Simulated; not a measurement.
**NiSb — ⁶¹Ni nuclear quadrupole resonance**

Cell: an entry of the Crystallography Open Database (COD; perhaps a calculated or model structure).

```
Ni Sb
1.0
     3.94000    0.00000    0.00000
    -1.97000    3.41214    0.00000
     0.00000    0.00000    5.14000
Ni Sb
2 2
Cartesian
  0.0000 0.0000 0.0000
  0.0000 0.0000 2.5700
  0.0000 2.2748 1.2850
  1.9700 1.1374 3.8550
```

Atoms are numbered from 1 in the order listed; like atoms form one site, named after its first atom.

The numbers come from a DFT calculation (PBE, plane waves and PAW, scalar-relativistic, collinear spin, 420 eV cutoff, Γ-centred 10×10×7 k-points, Fermi–Dirac smearing 0.05 eV). Start moments as typed (μB): 3 on each Ni, none on the rest. The program fits them to the shells of the files, so those used differ somewhat.

⁶¹Ni: I = 3/2, Q = 162.0 mb (year-2017 value). Static lattice, zero field.

**Question.** At which frequencies do the ⁶¹Ni NQR lines lie?

**Answer.** For I = 3/2 there is one line, ν = (|C_Q|/2)(1 + η²/3)^½.

```
site  atoms  V_zz (10²¹ V/m²)  C_Q (MHz)     η  line frequencies (MHz)
  Ni   1, 2             -2.27      -8.91  0.00                    4.45
```

An axis of threefold or higher order runs through Ni, so V_zz lies along it and η is zero.

The run finds no gap above 0.1 eV (a metal, or nearly one), so the gradients can move by 10 % or more with the k-mesh. Without spin–orbit coupling (the program notes it for Sb) the gradients can shift by some per cent, and by up to a factor of two, as the program warns. With these PAW files V_zz is typically within 2 to 3 % of all-electron values, but misses above 10 % occur on Ni. The start moments die out, and the run ends without spin.

The run behind this (4 atoms in its input) took 35 s (wall time) on one thread of Arm Neoverse V2, with a peak memory of 0.57 GiB. Launch command: `dft run input.yaml --threads 1 --pin off --max-ram 3072MiB --backend cpu --events-out ev --progress --plain --runs-dir out`. The host was shared with other jobs. The program was a development build.
